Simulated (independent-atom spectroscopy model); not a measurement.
X-ray reflectivity of WO₃ / GaN

Simulated: specular X-ray reflectivity by Parratt recursion with Névot-Croce roughness and Henke factors; no beam divergence or background; θ is the grazing angle of incidence, not 2θ. Photon energy 17479.3 eV; layers from the top.

| layer | density (g/cm³) | thickness (nm) | roughness of its top (nm) |
| --- | --- | --- | --- |
| WO₃ | 6.14 | 6.13 | 0.25 |
| GaN | 6.15 | substrate | 0.45 |

(θ (°), log₁₀ R): (0.100, -0.05), (0.150, -0.16), (0.200, -1.47), (0.250, -1.95), (0.300, -2.24), (0.350, -2.52), (0.400, -2.82), (0.450, -3.12), (0.500, -3.37), (0.550, -3.52), (0.600, -3.63), (0.650, -3.75), (0.700, -3.92), (0.750, -4.11), (0.800, -4.29), (0.850, -4.41), (0.900, -4.50), (0.950, -4.58), (1.000, -4.68), (1.050, -4.82), (1.100, -4.97), (1.150, -5.09), (1.200, -5.18), (1.250, -5.25), (1.300, -5.34), (1.350, -5.44), (1.400, -5.56), (1.450, -5.68), (1.500, -5.78), (1.550, -5.86), (1.600, -5.94), (1.650, -6.03), (1.700, -6.14), (1.750, -6.24), (1.800, -6.34), (1.850, -6.44), (1.900, -6.52), (1.950, -6.61), (2.000, -6.71), (2.050, -6.81), (2.100, -6.91), (2.150, -7.01), (2.200, -7.10), (2.250, -7.19), (2.300, -7.29), (2.350, -7.39), (2.400, -7.49), (2.450, -7.59), (2.500, -7.69), (2.550, -7.79), (2.600, -7.89), (2.650, -7.99), (2.700, -8.09), (2.750, -8.19), (2.800, -8.30), (2.850, -8.40), (2.900, -8.50), (2.950, -8.61), (3.000, -8.72), (3.050, -8.82)

The reflectivity stays below one half from 0.2° on. Away from its ends the grid shows no minima deeper than 0.02 in log₁₀ R, and log₁₀ R is -8.8 at 3.05°.
